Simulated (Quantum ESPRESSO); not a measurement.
Field gradients of KNaMg₂F₆ from PBE PAW (JTH datasets; density from pw.x of a modified build of Quantum ESPRESSO, gradients reconstructed from it by a script), 30 Ha, k-mesh 6×6×3 through Γ:

```
CELL_PARAMETERS angstrom
      3.96750     0.00000     0.00000
      0.00000     3.96750     0.00000
      0.00000     0.00000     8.15477
ATOMIC_POSITIONS crystal
  K  0.50000 0.50000 0.50000
  Na 0.50000 0.50000 0.00000
  Mg 0.00000 0.00000 0.24581
  Mg 0.00000 0.00000 0.75419
  F  0.50000 0.00000 0.24272
  F  0.50000 0.00000 0.75728
  F  0.00000 0.50000 0.24272
  F  0.00000 0.50000 0.75728
  F  0.00000 0.00000 0.00000
  F  0.00000 0.00000 0.50000
```
The cell was made here from a computed Materials Project entry: strained by +2 % along the unique axis and by -1 % across it, atoms relaxed (PBE without dispersion, pw.x of Quantum ESPRESSO, symmetry kept). The parent is KNaMg2F6 in P4/mmm; whether this form has been observed was not checked. Stability against distortions was not tested.

Vzz is the sum of three terms, each taken along its main axis: the smooth valence density, the ions (nucleus and frozen core) with the augmentation charges of all other spheres, and the all-electron minus smooth density in the atom's own sphere. The split hangs on the datasets.  Cores are frozen. Against all-electron runs on small test molecules, this scheme's |Vzz| missed by −6 to +4 % (−29 % in KF) on F. Mg had no test against all-electron runs.

```json
[
 {"site": "Mg (atoms 3, 4)", "smooth valence density": "0.038", "ions and other spheres": "-0.035", "own sphere": "?", "Vzz (a.u.)": "?"},
 {"site": "F1 (atoms 5, 6, 7, 8)", "smooth valence density": "-0.165", "ions and other spheres": "0.245", "own sphere": "?", "Vzz (a.u.)": "?"},
 {"site": "F2 (atom 9)", "smooth valence density": "-0.207", "ions and other spheres": "0.279", "own sphere": "?", "Vzz (a.u.)": "?"},
 {"site": "F3 (atom 10)", "smooth valence density": "-0.070", "ions and other spheres": "0.155", "own sphere": "?", "Vzz (a.u.)": "?"}
]
```

Q: Fill in the missing entries.

A: 
- Mg (atoms 3, 4), own sphere: 0.065
- Mg (atoms 3, 4), Vzz (a.u.): 0.068
- F1 (atoms 5, 6, 7, 8), own sphere: 0.343
- F1 (atoms 5, 6, 7, 8), Vzz (a.u.): 0.423
- F2 (atom 9), own sphere: 0.310
- F2 (atom 9), Vzz (a.u.): 0.382
- F3 (atom 10), own sphere: 0.410
- F3 (atom 10), Vzz (a.u.): 0.495
